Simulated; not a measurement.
CoSi (P2_13), relaxed with r²SCAN (plane waves, PAW): a = 4.383 Å, b = 4.383 Å, c = 4.383 Å, α = 90.00°, β = 90.00°, γ = 90.00°.

| Property | Result |
|---|---|
| ΔH_f (eV/atom) | -0.48 |
| B₀ by P(V) fit (GPa) | 244 |
| K_Hill (GPa) | 246 |
| G_Hill (GPa) | 133 |
| highest Γ mode, no LO–TO term (cm⁻¹) | 442 |
| Θ_D (K) | 664 |

Task: The same phase is relaxed and computed with PBEsol in the same code. What are the cell and these values now?

Result: a = 4.386 Å, b = 4.386 Å, c = 4.386 Å, α = 90.00°, β = 90.00°, γ = 90.00°.

ΔH_f (eV/atom): -0.73
B₀ by P(V) fit (GPa): 240
K_Hill (GPa): 241
G_Hill (GPa): 128
highest Γ mode, no LO–TO term (cm⁻¹): 437
Θ_D (K): 653

All cells were relaxed under the symmetry of their starts (and spin orders); stability against distortions was not tested throughout. Named crystals with no word on spin ran without spin polarisation.

Potentials: the earlier of the program's two PAW sets. The files were generated under PBE; for other functionals the program regenerates the frozen cores, and for LDA and PBEsol the local potential too.

The program is a plane-wave DFT code.

Formation energies count from the lowest solids of the elements computed at the same level, not from gases.
